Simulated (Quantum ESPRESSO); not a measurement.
```
CELL_PARAMETERS angstrom
      4.02010     0.00000     0.00000
      0.00000     4.02010     0.00000
      0.00000     0.00000     3.96010
ATOMIC_POSITIONS crystal
  H  0.14974 0.14974 0.84859
  H  0.14974 0.85026 0.15141
  H  0.85026 0.85026 0.84859
  H  0.85026 0.14974 0.15141
  Br 0.50000 0.50000 0.50000
  N  0.00000 0.00000 0.00000
```
The cell was made here from a computed Materials Project entry: strained by -1 % along the cube axis and by +0.5 % across it, atoms relaxed (PBE without dispersion, pw.x of a modified build of Quantum ESPRESSO, symmetry kept). The parent is H4BrN in P-43m; whether this form has been observed was not checked. Stability against distortions was not tested.

A lattice sum over point charges, one formal value an element (H +1, Br -1, N -3), with no Sternheimer factor, costs far less than a self-consistent run. Taken along the main axis of each site's self-consistent tensor, it gives:

```csv
site,"V along that axis, point charges (a.u.)"
"H (atoms 1, 2, 3, 4)",-0.713
Br (atom 5),-0.001
```

### Question
How do the values of the PAW reconstruction of the field gradient on a scalar-relativistic PBE ground state (Quantum ESPRESSO, JTH datasets) compare?

### Answer
| site | Vzz, PAW (a.u.) | PAW over point charges |
|---|---|---|
| H | 0.276 | -0.4 |
| Br | -0.079 | – |
Along that axis the sign differs on H.  Cores are frozen. Against all-electron runs on small test molecules, this scheme's |Vzz| missed by −3 to +1 % on H, −5 % on Br.
